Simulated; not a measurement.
Input file for the unnamed code:

Unnamed-code input:
```yaml
crystal:
  lattice:
    - [0.0, 5.9378684573, 5.9378684573]
    - [5.9378684573, 0.0, 5.9378684573]
    - [5.9378684573, 5.9378684573, 0.0]
  atoms:
    - { symbol: Si, position: [0.5703187645, 0.2890437064, 0.5703187645] }
    - { symbol: Si, position: [0.9609562936, 0.6796812355, 0.6796812355] }
    - { symbol: Si, position: [0.5703187645, 0.5703187645, 0.2890437064] }
    - { symbol: Si, position: [0.6796812355, 0.9609562936, 0.6796812355] }
    - { symbol: Si, position: [0.5703187645, 0.5703187645, 0.5703187645] }
    - { symbol: Si, position: [0.6796812355, 0.6796812355, 0.6796812355] }
    - { symbol: Si, position: [0.2890437064, 0.5703187645, 0.5703187645] }
    - { symbol: Si, position: [0.6796812355, 0.6796812355, 0.9609562936] }
kpoints:
  mp_grid: { grid: [6, 6, 6] }
  band_path:
    path:
      - [[0.0, 0.0, 0.0], [0.5, 0.0, 0.5], [0.625, 0.25, 0.625]]  # Γ-X-U
      - [[0.375, 0.375, 0.75], [0.0, 0.0, 0.0], [0.5, 0.5, 0.5], [0.5, 0.25, 0.75], [0.5, 0.0, 0.5]]  # K-Γ-L-W-X
    npoints: 18
basis: { xc_grid: 2 }
hamiltonian:
  xc: pbe
  pseudopotentials: { kind: paw }
scf:
  n_extra_bands: 16
  convergence: { dr2_threshold: 0.0000000001 }
  occupations: { method: gaussian, width: 0.05 }
checkpoint: { write: metal.run }
output:
  forces: true
  stress: true
  eigenvalues: true
  cutoff_correction: 700 eV
  dos:
    e_range: [-15.0, 12.0]
    de: 0.05
    nscf_kmesh: { grid: [9, 9, 9] }
    projected: { site_lists: { cell: [Si] } }
```

Output (shortened):

```
Pseudopotentials: kind: paw
Pseudopotential: Si, paw, valence charge 4
Functional definition: PBE
Crystal: 8 atoms, lattice volume = 418.718 Å³
Basis set: ecut = 420 eV, 8099 PW (Γ), exchange–correlation on 120×120×120 points (8 copies of the dense FFT grid, shifted against one another)
Bands: 32, of which v1, the nominal top of the filled ones, is band 16 counted from 1 (15 counted from 0)
Symmetry: 48 space group operations
Space group: Fd-3m (ITA 227), of the structure as read, at distance tolerance 7.5e-5 Å
k-points: 16 of 216
Initial wavefunctions: pseudopotential atomic-orbital guess
Eigensolver: davidson
Functional: x = pbe(κ = 0.804, μ = 0.2195149727645171), c = pbe(β = 0.06672455060314922)
SCF iter   1: F=—  HF=-5078.286175 eV  |F-HF|=—  |Δ(HF+E_count)|=         —  Δρ=3.97e-3  dr2=6.77e-2  ethr=1.77e-3  ⟨swp⟩=8.8  Hψ=3386  notcnv=0  defer=19
all-band conjugate gradients solve this SCF's bands
preconditioner: auto → Resta (q_TF=auto, 1.777 Å⁻¹)
SCF iter   2: F=—  HF=-5078.294126 eV  |F-HF|=—  |Δ(HF+E_count)|=   7.95e-3  Δρ=2.22e-3  dr2=2.26e-2  ethr=2.12e-4  ⟨swp⟩=1.5  Hψ=655  notcnv=0  defer=127
SCF iter   3: F=—  HF=-5078.299175 eV  |F-HF|=—  |Δ(HF+E_count)|=   5.05e-3  Δρ=2.56e-4  dr2=8.67e-4  ethr=7.05e-5  ⟨swp⟩=2.9  Hψ=591  notcnv=0  defer=127
SCF iter   4: F=—  HF=-5078.299189 eV  |F-HF|=—  |Δ(HF+E_count)|=   1.34e-5  Δρ=9.86e-5  dr2=1.33e-4  ethr=2.71e-6  ⟨swp⟩=2.5  Hψ=669  notcnv=0  defer=127
SCF iter   5: F=—  HF=-5078.299152 eV  |F-HF|=—  |Δ(HF+E_count)|=   3.62e-5  Δρ=1.59e-5  dr2=4.82e-6  ethr=4.16e-7  ⟨swp⟩=2.2  Hψ=577  notcnv=0  defer=127
SCF iter   6: F=—  HF=-5078.299148 eV  |F-HF|=—  |Δ(HF+E_count)|=   4.76e-6  Δρ=3.19e-6  dr2=1.13e-7  ethr=1.51e-8  ⟨swp⟩=2.3  Hψ=536  notcnv=0  defer=127
SCF iter   7: F=—  HF=-5078.299219 eV  |F-HF|=—  |Δ(HF+E_count)|=   7.15e-5  Δρ=4.28e-7  dr2=1.40e-9  ethr=3.53e-10  ⟨swp⟩=2.2  Hψ=629  notcnv=0  defer=127
SCF iter   8: F=-5078.299219 eV  HF=-5078.299219 eV  |F-HF|=4.37e-10  |Δ(HF+E_count)|=   1.68e-8  Δρ=5.60e-8  dr2=2.16e-11  ethr=1.00e-12  ⟨swp⟩=15.8  Hψ=3455  notcnv=0
SCF 1 converged in 8 iterations: F = -5078.299219 eV  dr2 = 2.16e-11
NSCF: frozen V_eff on 110 k-points
NSCF: frozen V_eff on 35 k-points
SCF converged after 8 iterations
Free energy (F): -5078.299219 eV
Harris-Foulkes:  -5078.299219 eV  (|F-HF|=4.37e-10)
Internal energy: -5078.298862 eV  (E = F + TS)
E sigma→0 (E₀):  -5078.299040 eV
Entropy (-TS):   -0.000357 eV (-0.045 meV/atom)
Estimated correction to a cutoff of 700 eV: -0.001901 eV
Fermi energy:    0.148947 eV
--- Per-component energies (eV) ---
  E_band       = -172.321261
  E_kinetic    = 317.005697
  E_local      = -1311.846163  (includes V_loc(G=0)·N_el)
  E_nonlocal   = 205.951302
  E_hartree    = 500.378978
  E_xc         = -435.153735
  E_vxc        = -365.106710  (∫ρ·V_xc dr)
  E_paw        = -4101.427602  (= ΣΔE_a)
  E_vpaw       = -19.083301  (= ΣTr[D̂ρ^β])
  E_aug_tail   = 0.000049  (compensation charges beyond the density's cutoff)
  E_ewald      = -253.207388
  E_smearing   = -0.000357  (= −TS)
  E_closure    =  0.000000  (closes the sum)
  Σ components = -5078.299219   (vs F -5078.299219, Δ=0.00e0)
  [band-id]    e_kinetic+e_local+e_nonlocal+2·e_hartree+e_vxc+e_vpaw+e_augmentation_tail = -172.321170   (vs E_band -172.321261, Δ=9.10e-5)
--- Forces (eV/Å), atoms counted from 1 ---
  atom   1  Si    -0.00008137     0.00008137    -0.00008137
  atom   2  Si    -0.00008137     0.00008137     0.00008137
  atom   3  Si    -0.00008137    -0.00008137     0.00008137
  atom   4  Si     0.00008137    -0.00008137     0.00008137
  atom   5  Si     0.00008137     0.00008137     0.00008137
  atom   6  Si    -0.00008137    -0.00008137    -0.00008137
  atom   7  Si     0.00008137    -0.00008137    -0.00008137
  atom   8  Si     0.00008137     0.00008137    -0.00008137
  max |Σ_I F_I| component: 4.24e-17 eV/Å
--- Stress (GPa, compression-positive) ---
       -0.000122       0.000000       0.000000
        0.000000      -0.000122       0.000000
        0.000000       0.000000      -0.000122
  P = ⅓ Tr σ = -0.0001 GPa (-0.001 kbar)
  The stress holds the Pulay correction. Without it, at fixed plane waves, as pw.x and ABINIT print it: P = -0.0086 GPa
  The stress includes an estimate of the error left by incomplete SCF convergence (largest component  0.0000 GPa; it does not cover the PAW one-centre terms).
--- Band table (eV; the first three rows and the last of 16) ---
  k-point 0: bands = ["-12.4709", "-11.6933", "-8.6310", "-8.6310", "-8.6310", "-5.8105", "-5.4897", "-5.4897", "-5.4897", "-2.6231", "-2.6231", "-2.6231", "-2.1029", "-2.1029", "0.1337", "0.1337", "0.1337", "0.2884", "0.2884", "1.1117", "1.1117", "1.1117", "1.2608", "2.3551", "3.7673", "3.7673", "3.7673", "5.0900", "5.0900", "5.0900", "6.0852", "6.0852"]
  k-point 1: bands = ["-12.4419", "-11.7470", "-8.6342", "-8.6342", "-8.5309", "-6.2261", "-5.4595", "-5.4595", "-5.0547", "-2.8304", "-2.7543", "-2.7543", "-1.9956", "-1.9956", "-0.1763", "-0.1763", "0.2937", "0.3970", "0.3970", "1.1136", "1.2884", "1.4821", "1.4821", "2.5354", "3.6595", "3.8469", "3.8469", "4.5066", "4.8264", "4.8264", "6.0778", "6.0778"]
  k-point 2: bands = ["-12.3686", "-11.8670", "-8.6405", "-8.6405", "-8.2951", "-6.6948", "-5.3958", "-5.3958", "-4.4953", "-3.2974", "-2.9537", "-2.9537", "-1.8456", "-1.8456", "-0.4778", "-0.4778", "0.4279", "0.4279", "0.5512", "1.1174", "1.4341", "2.2379", "2.2379", "2.9231", "3.2706", "3.7941", "3.7941", "4.0791", "4.4914", "4.4914", "5.7721", "5.7721"]
  k-point 15: bands = ["-12.1432", "-12.1432", "-8.6568", "-8.6568", "-7.5799", "-7.5799", "-5.2228", "-5.2228", "-3.8013", "-3.8013", "-3.3209", "-3.3209", "-1.3674", "-1.3674", "-1.2663", "-1.2663", "0.6471", "0.6471", "1.3662", "1.3662", "2.1589", "2.1589", "2.4804", "2.4804", "3.9203", "3.9203", "3.9668", "3.9668", "4.3348", "4.3348", "4.8374", "4.8374"]
  band table: 32 of 32 bands, residual norms ≤ 1.0e-3 eV
```

Cost: very roughly 80 core-seconds on shared cores.

The start of the workflow was typed in or built on a structure type. Its sites differ from those of the usual phase in this space group: another stacking or structure type. The PBE relaxation kept the symmetry of its start; its stability against distortions is not shown here. The volume moved by 44 % from the start of the relaxation.

Potentials: the later of the program's two PAW sets.

The unnamed code is a plane-wave DFT program.
